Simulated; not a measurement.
TiPbO3:
```yaml
crystal:
  lattice:
    - [3.85512, 0.00000, 0.00000]
    - [0.00000, 3.85512, 0.00000]
    - [0.00000, 0.00000, 4.05384]
  atoms:
    - { symbol: Ti, position: [0.50000, 0.50000, 0.57244] }
    - { symbol: Pb, position: [0.00000, 0.00000, 0.10628] }
    - { symbol: O, position: [0.00000, 0.50000, 0.50015] }
    - { symbol: O, position: [0.50000, 0.00000, 0.50015] }
    - { symbol: O, position: [0.50000, 0.50000, 0.01119] }
```

Cartesian axes are those of the cell as given.

Problem. Give the proper piezoelectric stress tensor with relaxed ions from LDA (plane waves, PAW).

Solution. In C/m², rows x, y, z, Voigt columns; mesh uncertainty up to 0.04.
```
0.00  0.00  0.00  0.00  6.42  0.00
0.00  0.00  0.00  6.42  0.00  0.00
1.87  1.87  5.17  0.00  0.00  0.00
```

The elastic tensor of the same run (GPa):

|  | 1 | 2 | 3 | 4 | 5 | 6 |
|---|---|---|---|---|---|---|
| 1 | 287 | 117 | 90.5 | 0.0 | 0.0 | 0.0 |
| 2 | 117 | 287 | 90.5 | 0.0 | 0.0 | 0.0 |
| 3 | 90.5 | 90.5 | 92.3 | 0.0 | 0.0 | 0.0 |
| 4 | 0.0 | 0.0 | 0.0 | 62.5 | 0.0 | 0.0 |
| 5 | 0.0 | 0.0 | 0.0 | 0.0 | 62.5 | 0.0 |
| 6 | 0.0 | 0.0 | 0.0 | 0.0 | 0.0 | 105 |

Problem. Convert to strain constants d = e·S.

Solution. In pC/N:
```
  0.0    0.0    0.0    0.0  102.7    0.0
  0.0    0.0    0.0  102.7    0.0    0.0
-14.1  -14.1   83.7    0.0    0.0    0.0
```

Space group P4mm. Symmetry was held in the LDA relaxation; phonons on a q-mesh show no instability. No spin polarisation was allowed. Spin–orbit coupling is left out wherever it is not named.

Potentials: the earlier of the program's two PAW sets. The files were generated under PBE; for other functionals the program regenerates the frozen cores, and for LDA and PBEsol the local potential too.
